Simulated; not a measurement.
A run. Input:

Input:
```yaml
crystal:
  lattice:
    - [0.0, 2.0352690699, 2.0352690699]
    - [2.0352690699, 0.0, 2.0352690699]
    - [2.0352690699, 2.0352690699, 0.0]
  atoms:
    - { symbol: Al, position: [0.0, 0.0, 0.0] }
    - { symbol: N, position: [0.5, 0.5, 0.5] }
kpoints:
  mp_grid: { grid: [12, 12, 12] }
  band_path:
    path:
      - [[0.0, 0.0, 0.0], [0.5, 0.0, 0.5], [0.625, 0.25, 0.625]]  # Γ-X-U
      - [[0.375, 0.375, 0.75], [0.0, 0.0, 0.0], [0.5, 0.5, 0.5], [0.5, 0.25, 0.75], [0.5, 0.0, 0.5]]  # K-Γ-L-W-X
      - [VBM, CBM]
    npoints: 18
basis: { xc_grid: 2 }
hamiltonian:
  xc: pbe
  pseudopotentials: { kind: paw }
scf:
  n_extra_bands: 8
  convergence: { dr2_threshold: 0.0000000001 }
  occupations: { method: fixed }
checkpoint: { write: static.run }
output:
  forces: true
  stress: true
  eigenvalues: true
  cutoff_correction: 700 eV
  dos:
    e_range: [-15.0, 12.0]
    de: 0.05
    nscf_kmesh: { grid: [18, 18, 18] }
    projected: { site_lists: { cell: [Al, N] } }
```

Output (shortened):

```
Pseudopotential: Al, paw, valence charge 3
Pseudopotential: N, paw, valence charge 5
Functional definition: PBE
Crystal: 2 atoms, lattice volume = 16.861 Å³
Basis set: ecut = 420 eV, 331 PW (Γ), exchange–correlation on 40×40×40 points (8 copies of the dense FFT grid, shifted against one another)
Bands: 12, of which v1, the nominal top of the filled ones, is band 4 counted from 1 (3 counted from 0)
Symmetry: 48 space group operations
Space group: Fm-3m (ITA 225), of the structure as read, at distance tolerance 2.6e-5 Å
k-points: 72 of 1728
SCF iter   1: F=—  HF=-923.916602 eV  |F-HF|=—  |Δ(HF+E_count)|=         —  Δρ=1.24e-3  dr2=6.19e-5  ethr=1.77e-3  ⟨swp⟩=4.0  Hψ=4347  notcnv=0  defer=393
preconditioner: auto → none
SCF iter   2: F=—  HF=-923.916702 eV  |F-HF|=—  |Δ(HF+E_count)|=   1.01e-4  Δρ=6.26e-4  dr2=1.57e-5  ethr=7.73e-7  ⟨swp⟩=2.0  Hψ=1818  notcnv=0  defer=419
SCF iter   3: F=—  HF=-923.916756 eV  |F-HF|=—  |Δ(HF+E_count)|=   5.38e-5  Δρ=5.33e-5  dr2=3.54e-7  ethr=1.97e-7  ⟨swp⟩=2.7  Hψ=1061  notcnv=0  defer=385
SCF iter   4: F=—  HF=-923.916755 eV  |F-HF|=—  |Δ(HF+E_count)|=   1.22e-6  Δρ=2.51e-5  dr2=7.09e-8  ethr=4.43e-9  ⟨swp⟩=2.3  Hψ=964  notcnv=0  defer=209
SCF iter   5: F=—  HF=-923.916755 eV  |F-HF|=—  |Δ(HF+E_count)|=   1.50e-8  Δρ=3.93e-6  dr2=7.30e-10  ethr=8.86e-10  ⟨swp⟩=2.2  Hψ=936  notcnv=0  defer=209
SCF iter   6: F=-923.916755 eV  HF=-923.916755 eV  |F-HF|=6.37e-12  |Δ(HF+E_count)|=  8.14e-10  Δρ=5.51e-7  dr2=2.78e-11  ethr=1.25e-12  ⟨swp⟩=8.6  Hψ=4405  notcnv=0
SCF 1 converged in 6 iterations: F = -923.916755 eV  dr2 = 2.78e-11
NSCF: frozen V_eff on 16 k-points
NSCF: frozen V_eff on 16 k-points
NSCF: frozen V_eff on 16 k-points
NSCF: frozen V_eff on 7 k-points
NSCF: frozen V_eff on 5 k-points
NSCF: frozen V_eff on 5 k-points
NSCF: frozen V_eff on 5 k-points
NSCF: frozen V_eff on 5 k-points
NSCF: frozen V_eff on 5 k-points
NSCF: frozen V_eff on 129 k-points
NSCF: frozen V_eff on 195 k-points
SCF converged after 6 iterations
Free energy (F): -923.916755 eV
Harris-Foulkes:  -923.916755 eV  (|F-HF|=6.37e-12)
Internal energy: -923.916755 eV  (E = F + TS)
E sigma→0 (E₀):  -923.916755 eV
Estimated correction to a cutoff of 700 eV: -0.004803 eV
Fermi energy:    10.943741 eV
--- Per-component energies (eV) ---
  E_band       = 37.189578
  E_kinetic    = 162.007819
  E_local      = -171.177085  (includes V_loc(G=0)·N_el)
  E_nonlocal   = 54.097590
  E_hartree    = 62.331657
  E_xc         = -102.919539
  E_vxc        = -109.560971  (∫ρ·V_xc dr)
  E_paw        = -594.708494  (= ΣΔE_a)
  E_vpaw       = -22.841251  (= ΣTr[D̂ρ^β])
  E_aug_tail   = 0.000098  (compensation charges beyond the density's cutoff)
  E_ewald      = -333.548800
  E_smearing   =  0.000000  (= −TS)
  E_closure    =  0.000000  (closes the sum)
  Σ components = -923.916755   (vs F -923.916755, Δ=0.00e0)
  [band-id]    e_kinetic+e_local+e_nonlocal+2·e_hartree+e_vxc+e_vpaw+e_augmentation_tail = 37.189513   (vs E_band 37.189578, Δ=-6.50e-5)
--- Forces (eV/Å), atoms counted from 1 ---
  atom   1  Al     0.00000000     0.00000000     0.00000000
  atom   2  N      0.00000000     0.00000000     0.00000000
  max |Σ_I F_I| component: 0.0 eV/Å
--- Stress (GPa, compression-positive) ---
        0.003251       0.000000       0.000000
        0.000000       0.003251       0.000000
        0.000000       0.000000       0.003251
  P = ⅓ Tr σ = 0.0033 GPa (0.033 kbar)
--- Band table (eV; the first three rows and the last of 72) ---
  k-point 0: bands = ["-6.4127", "10.9437", "10.9437", "10.9437", "16.3240", "22.9876", "22.9876", "22.9876", "28.1426", "28.4571", "28.4571", "29.5075"]
  k-point 1: bands = ["-6.2729", "10.2086", "10.8601", "10.8601", "16.8033", "22.3028", "23.2000", "23.2000", "27.1702", "27.1702", "28.9485", "29.8950"]
  k-point 2: bands = ["-5.8621", "8.5645", "10.6440", "10.6440", "17.5324", "21.5796", "23.5026", "23.5026", "26.2789", "26.2789", "28.5073", "32.7746"]
  k-point 71: bands = ["-2.1396", "5.3594", "5.3594", "7.0905", "18.8465", "21.5381", "21.5381", "22.9758", "29.9070", "29.9070", "35.4752", "38.3916"]
```

Cost: around 4 core-seconds (rough) on shared cores.

This is a known high-pressure phase of the composition, computed here at zero pressure and temperature. Symmetry was held in the PBE relaxation; whether a distortion lowers the energy is not shown.

Potentials: the later of the program's two PAW sets.

The program is a plane-wave DFT code.
